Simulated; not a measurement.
MgAl₂Ge₂:
```xyz
5
Lattice="4.1320 0.0000 0.0000 -2.0660 3.5784 0.0000 0.0000 0.0000 6.8139" Properties=species:S:1:pos:R:3 pbc="T T T"
Mg     0.0000     0.0000     0.0000
Al     2.0660     1.1928     2.5163
Al     0.0000     2.3856     4.2976
Ge     2.0660     1.1928     5.1866
Ge     0.0000     2.3856     1.6273
```

Relaxed with PBE. Special points in fractions of this cell's reciprocal vectors: Γ (0.000, 0.000, 0.000); M (0.500, 0.000, 0.000); K (0.333, 0.333, 0.000); A (0.000, 0.000, 0.500); L (0.500, 0.000, 0.500); H (0.333, 0.333, 0.500).

**Question.** List the band energies nearest the Fermi level at these points for plane-wave PAW PBE.

**Answer.** In eV from the Fermi level; about four levels below and three above (degenerate sets whole), none deeper than 8.9 eV; points with the same levels are listed once.

```
k                    below                above
-  -----------------------  -------------------
Γ        -6.24 -1.19 -1.19       0.12 0.24 0.24
M  -2.91 -2.73 -0.89 -0.17       1.83 2.31 2.59
K  -3.11 -3.11 -2.99 -0.32       4.43 4.43 4.84
A  -0.95 -0.95 -0.13 -0.13  0.71 1.75 2.82 2.82
L  -2.39 -2.15 -1.63 -1.60       0.24 0.43 0.62
H  -4.48 -4.18 -1.33 -1.33       1.13 1.13 2.14
```

Space group P-3m1. The workflow started from a Materials Project entry (that database holds measured and hypothetical structures alike); the Crystallography Open Database copy checked does not list it. Whether it is the stable phase at ambient conditions was not checked. Symmetry was held in the PBE relaxation; whether a distortion lowers the energy is not shown. Scalar-relativistic: spin–orbit coupling is off unless named, which matters more the heavier the elements.

Potentials: the earlier of the program's two PAW sets.
